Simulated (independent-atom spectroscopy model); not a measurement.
Peak areas are calculated for a homogeneous solid (computed cross sections, dipole angular factors, TPP-2M paths, tabulated binding energies of the elements, no chemical shifts). The TPP-2M gap parameter is set to 0, which shortens the paths if the solid is an insulator. Listed are full shells bound by more than 14 eV, with kinetic energy above 150 eV and area above 1 % of the strongest (a doublet is listed only if both partners pass the cuts on binding and kinetic energy, and then whole if its stronger partner passes 1 %); Auger lines and the 2s levels of N, O and F are left out, and shallow levels are bands in real solids. Conditions: photon energy 1486.7 eV, 60° between source and analyser; density 5.915 g/cm³.

Task: Every element of the compound shows at least one peak. Which elements are present, and in what ratio?

```csv
binding energy (eV),relative intensity
16.8,3.2
19.3,1.6
32.6,2.7
34.3,1.6
49.3,1.1
58.7,1.6
88.6,2.0
102.5,24.8
105.3,17.2
196.0,18.1
205.8,8.7
274.7,7.2
453.8,13.3
460.2,6.8
532.0,44.4
560.9,8.1
836.0,100.0
853.0,67.8
1128.0,30.3
1209.0,11.7
1303.0,10.0
```

In this model the signal per atom, relative to the largest, is 1.00 for the peak at 836.0, 0.265 for the peak at 453.8, 0.201 for the peak at 1303.0, 0.148 for the peak at 532.0.

Result: La₂MgTiO₆. Assignments: 16.8 La 5p3/2, 19.3 La 5p1/2, 32.6 Ti 3p, 34.3 La 5s, 49.3 Mg 2p, 58.7 Ti 3s, 88.6 Mg 2s, 102.5 La 4d5/2, 105.3 La 4d3/2, 196.0 La 4p3/2, 205.8 La 4p1/2, 274.7 La 4s, 453.8 Ti 2p3/2, 460.2 Ti 2p1/2, 532.0 O 1s, 560.9 Ti 2s, 836.0 La 3d5/2, 853.0 La 3d3/2, 1128.0 La 3p3/2, 1209.0 La 3p1/2, 1303.0 Mg 1s. Intensity over signal per atom gives La 100.0/1.00 ≈ 100, Ti 13.3/0.265 ≈ 50, Mg 10.0/0.201 ≈ 50, O 44.4/0.148 ≈ 300, in the ratio 2 : 1 : 1 : 6.
